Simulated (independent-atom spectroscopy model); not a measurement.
Calculated: angle-resolved photoelectron peak ratio of a uniform film on a substrate, with effective attenuation lengths from TPP-2M inelastic mean free paths (nominal band gaps) corrected for elastic scattering by the single-scattering albedo, Dirac-Hartree-Slater cross sections, magic-angle geometry in the dipole approximation. Angles are from the surface normal. Film C (1.95 g/cm³) on SrTiO₃ (5.12 g/cm³), photon energy 1253.6 eV, peaks C 1s (film) and O 1s (substrate).

Attenuation lengths: 2.42 nm for the film peak in the film, 1.89 nm for the substrate peak in the film and 1.25 nm in the substrate.

Task: The model is R = R∞·[1 − exp(−d/(L_f cos θ))]/exp(−d/(L_s cos θ)), with L_f and L_s the lengths of the film and substrate peaks in the film, and R∞ = 1.306 the ratio of the two bulk signals. How thick is the film?

```tsv
emission angle (°)	film/substrate ratio
0	0.853
10	0.871
20	0.930
30	1.04
40	1.25
45	1.41
50	1.64
55	1.97
```

Result: d = 1.1 nm. At normal emission 1 − exp(−d/L_f) = 0.365 and exp(−d/L_s) = 0.559, which gives R ≈ 0.853.
